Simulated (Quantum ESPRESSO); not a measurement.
```
LuF3
1.0
    3.81589     0.00000     0.00000
   -1.90795     3.30466     0.00000
    0.00000     0.00000     4.20719
Lu F
1 3
Direct
  0.00000   0.00000   0.50000
  0.33333   0.66667   0.60999
  0.66667   0.33333   0.39001
  0.00000   0.00000   0.00000
```
The geometry is a computed Materials Project entry, not a measured one. It is LuF3 in P-3m1; whether this form has been observed was not checked. Stability against distortions was not tested. Forces on the atoms reach 0.44 eV/Å at this level. The run has no spin polarisation.

With PBE (a modified build of Quantum ESPRESSO; gradients by PAW reconstruction on its ground state; JTH PAW datasets, 22.5 Ha):

```
quantity          PBE
-------------  ------
Vzz Lu (a.u.)  -1.605
Vzz F1 (a.u.)  -0.319
```

Cores are frozen. Against all-electron runs on small test molecules, this scheme's |Vzz| missed by −6 to +4 % (−29 % in KF) on F. Lu had no test against all-electron runs. Spin–orbit coupling is left out, a limit on Lu. The structure is static (0 K, no zero-point motion).

Q: What does the LDA, on its own JTH datasets and the same geometry, give?

A: 
| quantity | LDA | LDA − PBE |
|---|---|---|
| Vzz Lu (a.u.) | -1.721 | -0.116 |
| Vzz F1 (a.u.) | -0.335 | -0.017 |

As single numbers, gradients under 0.02 a.u. lie near what cutoff and mesh leave (some 0.003 a.u. in our sweeps).
